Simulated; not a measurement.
# Property card for MgCdC4N4

Method: DFT PBE, scalar-relativistic, plane waves, PAW.

Cutoff 420 eV; k points 4×4×4 on the computed 10-atom cell (Γ-centred); Gaussian smearing, width 0.02 eV; no spin polarisation.

The structure is relaxed at this level of theory with its symmetry kept, and needn't be the ground state of this composition.

```cif
data_structure
_symmetry_space_group_name_H-M 'Cmmm'
_symmetry_Int_Tables_number 65
_cell_length_a 7.8764
_cell_length_b 7.9131
_cell_length_c 7.8838
_cell_angle_alpha 90.000
_cell_angle_beta 90.000
_cell_angle_gamma 90.000
_cell_volume 491.38
loop_
_atom_site_label
_atom_site_type_symbol
_atom_site_symmetry_multiplicity
_atom_site_Wyckoff_symbol
_atom_site_fract_x
_atom_site_fract_y
_atom_site_fract_z
_atom_site_occupancy
Mg1 Mg 2 c 0.00000 0.50000 0.50000 1
Cd1 Cd 2 a 0.00000 0.00000 0.00000 1
C1 C 8 o 0.70890 0.50000 0.79127 1
N1 N 8 o 0.81347 0.50000 0.68651 1
```

* Space group: Cmmm (No. 65)
* Volume per atom: 24.57 Å³
* Formation energy from the elements' standard states (uncorrected): +0.232 eV/atom
* Kohn–Sham band gap: 3.34 eV
* Orbital (Löwdin) character of the top 1 eV of the valence band: C 2s 41 %, C 2p 34 %, Cd 4d 12 %, N 2p 9 %

The cell holds layers, chains or molecules and no dispersion correction was added, so their binding is poorly described.

The cell was found from a structure generator's guess, not taken from experiment. Kohn–Sham gaps at this level usually fall short of measured ones.

Wall times with 10 atoms in the input, where recorded: PBE cell relaxation, 84 s; PBE single point, 2.5 min. They ran on one thread of Intel Xeon 6975P-C (Granite Rapids). Launch command: `dft run input.yaml --threads 1 --pin off --max-ram 2560MiB --backend cpu --events-out ev --progress --plain --runs-dir out`. Each time covers all that its run computed. The hosts were shared, and the program was a development build.
